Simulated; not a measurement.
BaClF:
```yaml
crystal:
  lattice:
    - [4.43154, 0.00000, 0.00000]
    - [0.00000, 4.43154, 0.00000]
    - [0.00000, 0.00000, 7.32673]
  atoms:
    - { symbol: Cl, position: [0.50000, 0.00000, 0.64685] }
    - { symbol: Cl, position: [0.00000, 0.50000, 0.35315] }
    - { symbol: F, position: [0.00000, 0.00000, 0.00000] }
    - { symbol: F, position: [0.50000, 0.50000, 0.00000] }
    - { symbol: Ba, position: [0.50000, 0.00000, 0.20420] }
    - { symbol: Ba, position: [0.00000, 0.50000, 0.79580] }
```

Relaxed with PBE. Special points in fractions of this cell's reciprocal vectors: Γ (0.000, 0.000, 0.000); X (0.000, 0.500, 0.000); M (0.500, 0.500, 0.000); Z (0.000, 0.000, 0.500); R (0.000, 0.500, 0.500); A (0.500, 0.500, 0.500).

### Question
List the band energies nearest the valence-band maximum at these points for PBE (plane waves, PAW).

### Answer
In eV from the valence-band maximum; about four levels below and three above (degenerate sets whole), none deeper than 8.9 eV; points with the same levels are listed once.

```
k                          below                above
-  -----------------------------  -------------------
Γ   -0.69 -0.69 -0.05 -0.05 0.00       5.44 6.04 6.91
X        -0.63 -0.63 -0.32 -0.32  6.68 6.68 7.25 7.25
M        -0.55 -0.55 -0.24 -0.24  7.10 7.10 7.29 7.29
Z  -0.56 -0.56 -0.45 -0.12 -0.12       6.07 6.14 6.90
R        -0.59 -0.59 -0.27 -0.27  6.87 6.87 7.65 7.65
A        -0.41 -0.41 -0.24 -0.24  7.65 7.65 7.68 7.68
```

Space group P4/nmm. The workflow started from an entry of the Crystallography Open Database (COD). Whether it is the stable phase at ambient conditions was not checked. The cell was relaxed with PBE under the symmetry of its start; its stability against distortions is not shown here. Spin–orbit coupling is left out wherever it is not named.

Potentials: the later of the program's two PAW sets.
